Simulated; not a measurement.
A generated cell, not matched to a known phase here, of Y$_{2}$Ir$_{2}$O$_{7}$: Fd-3m, origin choice 1 (No. 227), cF88; a = 10.1099 Å, b = 10.1099 Å, c = 10.1099 Å, α = 90.00°, β = 90.00°, γ = 90.00°; Y 16d (0.625, 0.625, 0.625); Ir 16c (0.125, 0.125, 0.125); O 48f (0.000, 0.000, 0.212); O 8b (0.500, 0.500, 0.500). Computed with PBEsol (plane waves to 420 eV, PAW, scalar-relativistic). Element references, the lowest calculated here: Ir (Fm-3m), Y (R-3m, not the ambient form), O (C2/m, ferromagnetic, forced by one molecule a cell; α-O2 is antiferromagnetic); gases are represented by their molecular solids.

Question: What formation energy of this Fd-3m form of Y2Ir2O7 from the elements does PBEsol give?

Answer: -2.16 eV/atom.

A lower structure of this composition may exist.

Static energies, no anion corrections, no zero-point energy. Values are rounded to 0.01 eV/atom. Not shown to be the ambient phase of their composition (a lower form may be missing, and a cell relaxed within its start's symmetry can be a saddle point): Y2Ir2O7 (Fd-3m). Spin-orbit coupling is missing from these energies, which matters for elements this heavy. The compounds carry no spin polarisation. No Hubbard U is applied.
